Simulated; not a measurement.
### Question
Formation energy from PBEsol minus that from r²SCAN (eV/atom), each on its own relaxed cell (plane waves, PAW; no spin–orbit coupling, no Hubbard U), over 53 phases of the class «crystals with elements from indium on»: what sign and size do you expect?…

### Answer
Mean 0.06 eV/atom, median 0.06 eV/atom, mean absolute 0.11 eV/atom; eight in ten lie between -0.09 and 0.20 eV/atom, and 70 % are above zero.

Some cases that may be named, with their rank among the 53 from the lowest: CoW, rock salt -0.18 eV/atom (rank 1); TeMo, CsCl type -0.16 eV/atom (rank 2); TaAl, L1₀ or tetragonal B2 0.06 eV/atom (rank 26); BeSnN2, R-3m (Sn on 3b, Be on 3a, N on 6c) 0.06 eV/atom (rank 27); HfC, zinc blende 0.19 eV/atom (rank 45); Ta2O5, Cmmm (Ta on 4i, O on 4j, O on 4i, O on 2a) 0.22 eV/atom (rank 50).

The phases are those computed here (of each formula those with measured values and the lowest at some level), not a balanced benchmark, and neither functional is the truth. Pairs that end in unlike spin orders or unlike minima (c/a over 6 % apart, 30 % for weakly bound crystals), magnets with 4f shells, solids of gases and phases set aside for tests are left out.

3 of the phases carry moments, in the orders computed and without U.

Typed or built starts, not in the databases checked: CoW, rock salt; TeMo, CsCl type; BeSnN2, R-3m (Sn on 3b, Be on 3a, N on 6c); TaAl, L1₀ or tetragonal B2; HfC, zinc blende. Not the usual ambient phase: HfC, zinc blende. Standing as an ambient phase not checked: Ta2O5, Cmmm (Ta on 4i, O on 4j, O on 4i, O on 2a). Began spin-polarised and lost the moments: CoW, rock salt with PBEsol; CoW, rock salt with r²SCAN. Unstable at this level: CoW, rock salt with PBEsol. All cells were relaxed under the symmetry of their starts (and spin orders); stability against distortions was not tested throughout. Named crystals with no word on spin ran without spin polarisation. Spin–orbit coupling is left out wherever it is not named.

Potentials: the earlier of the program's two PAW sets. The files were generated under PBE; for other functionals the program regenerates the frozen cores, and for LDA and PBEsol the local potential too.

The program is a plane-wave DFT code.

Formation energies count from the lowest solids of the elements computed at the same level, not from gases.
